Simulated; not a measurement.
W2H2NO2:
```
CELL_PARAMETERS angstrom
      2.96348     0.00000     0.00000
     -1.48174     2.56645     0.00000
      0.00000     0.00000    41.00000
ATOMIC_POSITIONS crystal
  H  0.00000 0.00000 0.41075
  O  0.00000 0.00000 0.43458
  W  0.66667 0.33333 0.47027
  N  0.00000 0.00000 0.50000
  W  0.33333 0.66667 0.52973
  O  0.00000 0.00000 0.56542
  H  0.00000 0.00000 0.58925
```
Free-standing layer in the xy plane with vacuum along z and no interaction between images.

Relaxed with r²SCAN+D4. Special points in fractions of this cell's reciprocal vectors: Γ (0.000, 0.000, 0.000); M (0.500, 0.000, 0.000); K (0.333, 0.333, 0.000).

Problem. List the band energies nearest the Fermi level at these points for plane-wave PAW r²SCAN+D4 with spin–orbit coupling.

Solution. In eV from the Fermi level; about four levels below and three above (degenerate sets whole), none deeper than 8.9 eV; points with the same levels are listed once.

| k | below | above |
|---|---|---|
| Γ | -0.37 -0.37 -0.18 -0.18 | 0.71 0.71 0.73 0.73 |
| M | -5.50 -5.50 -1.42 -1.42 | 0.61 0.61 1.11 1.11 |
| K | -2.69 -2.69 -0.19 -0.19 | 0.25 0.25 0.35 0.35 |

Space group P-3m1 (M2XT2 MXene (hcp sites)-type). The layer was typed in or built on a layer type; whether it exists free-standing was not checked. The cell was relaxed with r²SCAN+D4 under the symmetry of its start; whether a distortion lowers the energy is not shown. The workflow began spin-polarised and lost its moments. No Hubbard U is applied.

Potentials: the later of the program's two PAW sets.
